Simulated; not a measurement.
A starting guess for Be:

```yaml
crystal:
  lattice:
    - [2.29000, 0.00000, 0.00000]
    - [-1.14500, 1.98320, 0.00000]
    - [0.00000, 0.00000, 3.58843]
  atoms:
    - { symbol: Be, position: [0.33333, 0.66667, 0.75000] }
    - { symbol: Be, position: [0.66667, 0.33333, 0.25000] }
```

**Question.** What pressure does DFT-r²SCAN+D4 with PAW potentials find here?

**Answer.** -4.4 GPa.

**Question.** Cell and atoms are relaxed under the start's symmetry. What changes?

**Answer.** The volume shrinks by 3.7 % and the energy changes by -4 meV/atom; space group P6_3/mmc. Structure at the end of this first relaxation, on a 16×16×9 k-mesh:
```yaml
crystal:
  lattice:
    - [2.25910, 0.00000, 0.00000]
    - [-1.12955, 1.95644, 0.00000]
    - [0.00000, 0.00000, 3.55232]
  atoms:
    - { symbol: Be, position: [0.33333, 0.66667, 0.75000] }
    - { symbol: Be, position: [0.66667, 0.33333, 0.25000] }
```

The cell was relaxed with r²SCAN+D4 under the symmetry of its start. The pairwise dispersion correction was not fitted to metals.

Potentials: the earlier of the program's two PAW sets. The files were generated under PBE; for other functionals the program regenerates the frozen cores, and for LDA and PBEsol the local potential too.
